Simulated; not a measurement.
Zr in space group P6/mmm (No. 191; Zr on 1a, Zr on 2d) under volume change, plane-wave PAW PBEsol, shape and atoms relaxed at each volume.

```json
[
 {"V (Å³/atom)": "20.205", "E − E(relaxed) (meV/atom)": "65.9", "P (GPa)": "11.34"},
 {"V (Å³/atom)": "20.872", "E − E(relaxed) (meV/atom)": "27.9", "P (GPa)": "7.03"},
 {"V (Å³/atom)": "21.538", "E − E(relaxed) (meV/atom)": "6.7", "P (GPa)": "3.28"},
 {"V (Å³/atom)": "22.204", "E − E(relaxed) (meV/atom)": "0.0", "P (GPa)": "0.00"},
 {"V (Å³/atom)": "22.870", "E − E(relaxed) (meV/atom)": "6.1", "P (GPa)": "-2.86"},
 {"V (Å³/atom)": "23.536", "E − E(relaxed) (meV/atom)": "…", "P (GPa)": "…"},
 {"V (Å³/atom)": "24.202", "E − E(relaxed) (meV/atom)": "…", "P (GPa)": "…"}
]
```

What belongs in the gaps?


- 23.536, E − E(relaxed) (meV/atom): 23.2
- 23.536, P (GPa): -5.35
- 24.202, E − E(relaxed) (meV/atom): 50.1
- 24.202, P (GPa): -7.53

What does a third-order Birch–Murnaghan fit give for V₀, B₀ and B′?

V₀ = 22.20 Å³/atom, B₀ = 102 GPa, B′ = 3.5.

This is a known high-pressure phase of the composition, computed here at zero pressure and temperature. The cell was relaxed with PBEsol under the symmetry of its start; of distortions, only those at the zone centre were tested. The run is not spin-polarised. Scalar-relativistic: spin–orbit coupling is off unless named, which matters more the heavier the elements.

Potentials: the earlier of the program's two PAW sets. The files were generated under PBE; for other functionals the program regenerates the frozen cores, and for LDA and PBEsol the local potential too.
